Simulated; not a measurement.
ScBi:
```yaml
crystal:
  lattice:
    - [0.00000, 2.93720, 2.93720]
    - [2.93720, 0.00000, 2.93720]
    - [2.93720, 2.93720, 0.00000]
  atoms:
    - { symbol: Sc, position: [0.50000, 0.50000, 0.50000] }
    - { symbol: Bi, position: [0.00000, 0.00000, 0.00000] }
```

Relaxed with the unnamed program at the LDA level (PAW). Indices refer to the conventional cell of Fm-3m, a = 5.8744 Å, b = 5.8744 Å, c = 5.8744 Å, α = 90.00°, β = 90.00°, γ = 90.00°.

Q: Simulate the powder diffraction pattern (Ag Kα, λ = 0.560885 Å; lines above 1 %) up to 2θ = 30°.

A: Simulated powder pattern, Ag Kα, λ = 0.560885 Å (kinematic, ideal powder, no thermal factors, no anomalous dispersion; the 30 strongest lines at most, above 1 %, up to 2θ = 30°):

```csv
2θ (°),d (Å),I/Imax (%),hkl
9.49,3.392,76,(111)
10.96,2.937,100,(200)
15.52,2.077,82,(220)
18.22,1.771,47,(311)
19.04,1.696,31,(222)
22.02,1.469,15,(400)
24.02,1.348,22,(331)
24.65,1.314,44,(420)
27.05,1.199,33,(422)
28.73,1.131,18,(511)+(333)
```

The workflow started from a Materials Project entry (that database holds measured and hypothetical structures alike); the Crystallography Open Database copy checked does not list it. With Sc and Bi taken as one species the cell has the higher symmetry Pm-3m, so it may be an ordered model of a mixed-site phase. Whether it is the stable phase at ambient conditions was not checked. The cell was relaxed with LDA under the symmetry of its start; of distortions, only those at the zone centre were tested. No spin polarisation was allowed. Scalar-relativistic: spin–orbit coupling is off unless named, which matters more the heavier the elements.

Potentials: the later of the program's two PAW sets.
